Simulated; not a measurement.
Clean, relaxed (001) surface of P, space group Cmce (No. 64) (top face towards +c; atoms held fixed, by place in the list: 1, 2, 3, 4, 5, 6):

```xyz
12
Lattice="6.6450 0.0000 0.0000 -1.6613 5.0958 0.0000 0.0000 0.0000 22.6511" Properties=species:S:1:pos:R:3 pbc="T T T"
P     1.6613    4.0116    8.5000
P     4.9838    4.0116    8.5000
P     0.0000    4.0116    9.9842
P     3.3225    4.0116    9.9842
P     1.6613    1.0842   10.5834
P     4.9838    1.0842   10.5834
P    -0.0002    0.9774   12.0751
P     3.3224    0.9774   12.0751
P     1.6560    3.8829   12.4286
P     4.9785    3.8829   12.4286
P    -0.0066    3.5093   13.8037
P     3.3159    3.5093   13.8037
```

Computed with an electronic-structure code, DFT PBE+D3(BJ), scalar-relativistic, plane waves, PAW. Settings: cutoff 420 eV, Γ-centred mesh 5×6×1 on the computed 12-atom cell, Gaussian smearing of 0.10 eV; no spin polarisation. A dipole correction removes the field between periodic images along c.

E_ads counts from the clean slab and the free adsorbate (spin-polarised where it has unpaired electrons); negative means bound. With the adsorbate the cell is lengthened along c to keep the vacuum.

**Question.** GeH$_{3}$ is put at the top (P) at (0.17, 0.69) site, one adsorbate per 33.9 Å². What structure does it relax to?

**Answer.** E_ads = -2.52 eV. Contacts: Ge–P 2.35 Å. Bonds within the adsorbate: Ge–H 1.54 Å, Ge–H 1.54 Å, Ge–H 1.54 Å.

```yaml
crystal:
  lattice:
    - [6.64505, 0.00000, 0.00000]
    - [-1.66126, 5.09576, 0.00000]
    - [0.00000, 0.00000, 25.17779]
  atoms:
    - { symbol: P, position: [0.44681, 0.78724, 0.33760] }
    - { symbol: P, position: [0.94681, 0.78724, 0.33760] }
    - { symbol: P, position: [0.19681, 0.78724, 0.39655] }
    - { symbol: P, position: [0.69681, 0.78724, 0.39655] }
    - { symbol: P, position: [0.30319, 0.21276, 0.42035] }
    - { symbol: P, position: [0.80319, 0.21276, 0.42035] }
    - { symbol: P, position: [0.05298, 0.21115, 0.47904] }
    - { symbol: P, position: [0.55229, 0.20903, 0.47894] }
    - { symbol: P, position: [0.45217, 0.78406, 0.49929] }
    - { symbol: P, position: [0.93790, 0.78545, 0.49936] }
    - { symbol: P, position: [0.17798, 0.71988, 0.55503] }
    - { symbol: P, position: [0.68976, 0.76103, 0.55662] }
    - { symbol: Ge, position: [0.27202, 0.08566, 0.61182] }
    - { symbol: H, position: [0.37737, 0.99356, 0.65942] }
    - { symbol: H, position: [0.42725, 0.33509, 0.58724] }
    - { symbol: H, position: [0.06269, 0.12726, 0.62930] }
```

Each end is the local minimum or symmetric point that its start leads to. The slab is only 5.7 Å thick, so the energies aren't converged with thickness.

The adsorbed runs have no spin polarisation, so weakly bound open-shell ends lie too high.

Wall time of the runs, where recorded: PBE+D3(BJ) cell relaxation (4 atoms), 1.7 min on one thread; PBE+D3(BJ) relaxation (5 runs, 4 to 16 atoms), 72 s to 28 min each on 1 to 4 threads. They ran on various Arm Neoverse and Intel Xeon processors (where recorded). Launch command of the longest: `dft run input.yaml --threads 2 --pin off --max-ram 5120MiB --backend cpu --events-out ev --progress --plain --runs-dir out`. This isn't a like-for-like benchmark. Some hosts were shared, so the times are rough. The program was a development build.
